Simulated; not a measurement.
Data:

GaIr3C:
```
CELL_PARAMETERS angstrom
      4.06180     0.00000     0.00000
      0.00000     4.06180     0.00000
      0.00000     0.00000     4.06180
ATOMIC_POSITIONS crystal
  Ga 0.00000 0.00000 0.00000
  Ir 0.00000 0.50000 0.50000
  Ir 0.50000 0.00000 0.50000
  Ir 0.50000 0.50000 0.00000
  C  0.50000 0.50000 0.50000
```

This is the r²SCAN-relaxed structure.

All from plane-wave PAW r²SCAN, unless another level is named. Predict the electronic character.

metallic (no gap).

Predict the formation energy from the elements (no fitted shifts).

0.37 eV/atom.

What about the density of states at the Fermi level?

0.63 states/eV per atom (mean over ±0.08 eV).

Predict the gap with spin–orbit coupling.

none (metallic).

Space group Pm-3m (anti-perovskite). The start of the workflow was typed in or built on a structure type; neither database checked (COD, Materials Project) lists it. Whether it is the stable phase at ambient conditions was not checked. The r²SCAN relaxation kept the symmetry of its start; its stability against distortions is not shown here. The run is not spin-polarised. Its formation energy is positive at this level, so the cell may be metastable or incomplete. The references are the lowest solids computed at this level, not always the standard phases. Scalar-relativistic: spin–orbit coupling is off unless named, which matters more the heavier the elements.

Potentials: the earlier of the program's two PAW sets. The files were generated under PBE; for other functionals the program regenerates the frozen cores, and for LDA and PBEsol the local potential too.
